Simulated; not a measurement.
How the vibrations of Au change with volume

Level of theory: DFT LDA, scalar-relativistic, plane waves, PAW. Settings: 420 eV plane-wave cutoff, Γ-centred 18×18×10 mesh, Fermi-Dirac smearing of 0.15 eV. No spin polarisation. Phonons by linear response, acoustic sum rule imposed.

The cell, relaxed at this level:
```cif
data_structure
_symmetry_space_group_name_H-M 'P6_3/mmc'
_symmetry_Int_Tables_number 194
_cell_length_a 2.8369
_cell_length_b 2.8369
_cell_length_c 4.7620
_cell_angle_alpha 90.000
_cell_angle_beta 90.000
_cell_angle_gamma 120.000
_cell_volume 33.19
loop_
_atom_site_label
_atom_site_type_symbol
_atom_site_symmetry_multiplicity
_atom_site_Wyckoff_symbol
_atom_site_fract_x
_atom_site_fract_y
_atom_site_fract_z
_atom_site_occupancy
Au1 Au 2 d 0.33333 0.66667 0.75000 1
```

In a metal, frequencies depend on the k mesh and the smearing, soft modes most. Spin–orbit coupling is left out, which can shift energies with elements as heavy as these.

Cells at 0.98 and 1.02 times the equilibrium volume were relaxed in shape and atoms as far as symmetry leaves them free; γ = −d ln ν / d ln V, modes matched by rank.

Question: Give the optical frequencies at Γ (cm⁻¹) at the three volumes and the mode Grüneisen parameters.

Answer:
```
0.98 V    V  1.02 V     γ  degeneracy
    43   40      36  4.79           2
   162  152     142  3.22           1
```

Question: What pressures hold the two strained cells, and what bulk modulus follows?

Answer: 4.09 GPa at 0.98 V and -3.57 GPa at 1.02 V, so B = −dP/d ln V ≈ 192 GPa.

This form isn't the element's structure at ambient conditions.

Wall-clock times, where recorded: LDA fixed-volume relaxation (2 runs, 2 atoms), 53 to 58 s each; LDA cell relaxation (2 atoms), 91 s; LDA phonon run (3 runs), 97 s to 1.8 min each. They ran on one thread of Arm Neoverse V2. Launch command: `dft run input.yaml --threads 1 --pin off --max-ram 3072MiB --backend cpu --events-out ev --progress --plain --runs-dir out`. Each time covers all that its run computed. The hosts were shared, and the program was a development build.
